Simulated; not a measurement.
### Question
MgSe (zinc blende, F-43m) is relaxed with LDA (plane waves, PAW). What lattice parameters of the conventional cell result?

### Answer
a = 5.871 Å.

### Question
Is it a metal or does it have a gap at this level?

### Answer
A gap of 2.55 eV, direct.

The workflow started from a Materials Project entry (that database holds measured and hypothetical structures alike); the Crystallography Open Database copy checked does not list it. COD files the formula under space group No. 225. Its standing as an ambient phase is unchecked. The LDA relaxation kept the symmetry of its start; whether a distortion lowers the energy is not shown. Scalar-relativistic: spin–orbit coupling is off unless named, which matters more the heavier the elements.

Potentials: the later of the program's two PAW sets.
